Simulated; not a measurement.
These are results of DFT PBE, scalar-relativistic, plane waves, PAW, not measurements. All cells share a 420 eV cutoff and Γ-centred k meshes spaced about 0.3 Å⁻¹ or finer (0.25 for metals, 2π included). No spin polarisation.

A search for Sn3C2 relaxed 22 candidates briefly (structure types from databases with the species swapped and random cells on Wyckoff sites, of up to 10 atoms) and refined the best few, then tested the leader with random kicks and phonons.

Formation energies are uncorrected and refer to the elements' standard structures at the same level. The references include grey tin.

**Question.** What did the search find?

**Answer.** Space group P4/mbm (No. 127), tetragonal, a = 8.334 Å, c = 3.387 Å. Sn on a site of symmetry m2m has 2 C at 2.26 Å and 2 Sn at 3.06 Å; around Sn on a site of symmetry 4/m lie 4 Sn at 3.06 Å and 2 Sn at 3.39 Å; C is surrounded by 1 C at 1.29 Å and 2 Sn at 2.26 Å. It came from a cell built on the sites of a database cell of Nb3Ga2 (P4/mbm), after a further fall when its atoms were moved at random. Its energy over the elements is +0.70 eV/atom, and it has no gap on the mesh. It still has imaginary phonons, to 37i cm⁻¹, so a distorted form should lie lower (phonons of metals hang on the k mesh).

```yaml
crystal:
  lattice:
    - [8.33372, 0.00000, 0.00000]
    - [0.00000, 8.33372, 0.00000]
    - [0.00000, 0.00000, 3.38742]
  atoms:
    - { symbol: Sn, position: [0.81869, 0.31869, 0.50000] }
    - { symbol: Sn, position: [0.68131, 0.81869, 0.50000] }
    - { symbol: Sn, position: [0.18131, 0.68131, 0.50000] }
    - { symbol: Sn, position: [0.31869, 0.18131, 0.50000] }
    - { symbol: Sn, position: [0.50000, 0.50000, 0.50000] }
    - { symbol: Sn, position: [0.00000, 0.00000, 0.50000] }
    - { symbol: C, position: [0.94518, 0.44518, 0.00000] }
    - { symbol: C, position: [0.55482, 0.94518, 0.00000] }
    - { symbol: C, position: [0.05482, 0.55482, 0.00000] }
    - { symbol: C, position: [0.44518, 0.05482, 0.00000] }
```

The reference form of C is held partly by dispersion forces, which this level lacks. The runs of the search kept here took about 210 CPU minutes on Arm Neoverse V2, a shared host. Some types were kept out of the candidates beforehand, so the set may lack a known form.
